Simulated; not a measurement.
Hf$_{2}$NTe$_{2}$:
```yaml
crystal:
  lattice:
    - [3.49570, 0.00000, 0.00000]
    - [-1.74785, 3.02736, 0.00000]
    - [0.00000, 0.00000, 39.00000]
  atoms:
    - { symbol: Te, position: [0.33333, 0.66667, 0.41677] }
    - { symbol: Hf, position: [0.66667, 0.33333, 0.47035] }
    - { symbol: N, position: [0.00000, 0.00000, 0.50000] }
    - { symbol: Hf, position: [0.33333, 0.66667, 0.52965] }
    - { symbol: Te, position: [0.66667, 0.33333, 0.58323] }
```
The layer is periodic in x and y and isolated along z.

Relaxed with PBE.

Problem. All from the unnamed program at the PBE level (PAW), unless another level is named. Give the highest zone-centre frequency.

Solution. 432 cm^-1.

Problem. Give the dynamical stability at Γ.

Solution. no clearly imaginary mode.

Space group P-3m1 (M2XT2 MXene (fcc sites)-type). The layer was typed in or built on a layer type; whether it exists free-standing was not checked. Symmetry was held in the PBE relaxation. The workflow began spin-polarised and lost its moments. As this level gives no gap, phonon frequencies hold no LO–TO term and depend on the k-mesh and smearing (Fermi–Dirac, 0.1 eV here). Scalar-relativistic: spin–orbit coupling is off unless named, which matters more the heavier the elements.

Potentials: the later of the program's two PAW sets.
